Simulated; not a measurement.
# TiO2, first-principles data

TiO$_{2}$:
```xyz
12
Lattice="4.8554 0.0000 0.0000 0.0000 4.9050 0.0000 -0.9111 0.0000 5.0228" Properties=species:S:1:pos:R:3 pbc="T T T"
Ti     0.6845     2.1668     3.6039
Ti     3.2597     2.7382     1.4189
Ti     2.8041     4.6194     3.9303
Ti     1.1401     0.2857     1.0925
O      1.3145     3.6363     4.8002
O      2.6297     1.2687     0.2225
O      2.1742     1.1838     2.7339
O      1.7701     3.7212     2.2888
O     -0.0304     1.5627     1.7919
O      3.9746     3.3423     3.2309
O      4.4302     4.0152     0.7195
O     -0.4860     0.8898     4.3032
```

Space group P2_1/c (No. 14); conventional cell a = 4.855 Å, b = 4.905 Å, c = 5.105 Å, α = 90.00°, β = 100.28°, γ = 90.00°.

Method: PBE (plane waves, PAW). The cell and atoms are relaxed at this level. Other levels are named where they apply.

Cell and energy:

```
Property                                                       Value
-----------------------------------------------------  -------------
Volume per atom                                              9.97 Å³
Density                                                   4.43 g/cm³
Formation energy from the elements (no fitted shifts)  -2.97 eV/atom
```

Electronic structure:

```
Item                                                                                                                          Result
----------------------------------------  ------------------------------------------------------------------------------------------
Band gap                                                                                                          2.36 eV (indirect)
Valence-band maximum                                                                                                            at Γ
Conduction-band minimum                   off the standard path, at k = (0.396, 0.000, 0.490) in fractions of the reciprocal vectors
Smallest direct gap on the standard path                                                                                     2.40 eV
Electron effective mass                                                                          1.6, 5.1, 5.1 mₑ (principal values)
Hole effective mass                                                                              0.38, 3.1, 16 mₑ (principal values)
```

The first step of the workflow began from a Materials Project structure, measured or hypothetical; the Crystallography Open Database files this formula in space group No. 14, but the cells were not matched. It is not the phase usual at ambient conditions (space group No. 61, 136, 141). The cell was relaxed with PBE under the symmetry of its start; its stability against distortions is not shown here. No spin polarisation was allowed. The references are the lowest solids computed at this level, not always the standard phases (solids in place of the gases).

Potentials: the later of the program's two PAW sets.
